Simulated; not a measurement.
LiNbO₃:
```
CELL_PARAMETERS angstrom
      2.56711     1.48212     4.60888
     -2.56711     1.48212     4.60888
      0.00000    -2.96425     4.60888
ATOMIC_POSITIONS crystal
  Li 0.70674 0.70674 0.70674
  Li 0.20674 0.20674 0.20674
  Nb 0.98909 0.98909 0.98909
  Nb 0.48909 0.48909 0.48909
  O  0.87834 0.26896 0.62749
  O  0.62749 0.87834 0.26896
  O  0.26896 0.62749 0.87834
  O  0.76896 0.37834 0.12749
  O  0.37834 0.12749 0.76896
  O  0.12749 0.76896 0.37834
```

Relaxed with PBEsol.

Question: Decompose the optical modes at the zone centre into irreducible representations, and say which are infrared and Raman allowed.

Answer: Point group 3m: Γ_opt = 4A1 + 5A2 + 9E. Infrared: A1, E. Raman: A1, E.

Question: Assign frequencies (DFPT, PBEsol in a plane-wave PAW code; without the LO–TO term).

Answer: E 148, A2 212, E 219, A1 242, E 258, A1 270, A2 287, E 313, A1 334, E 348, E 360, A2 396, E 418, A2 441, E 567, A1 609, E 658, A2 875 cm⁻¹.

Space group R3c. The cell was relaxed with PBEsol under the symmetry of its start; phonons on a q-mesh show no instability. No spin polarisation was allowed.

Potentials: the earlier of the program's two PAW sets. The files were generated under PBE; for other functionals the program regenerates the frozen cores, and for LDA and PBEsol the local potential too.
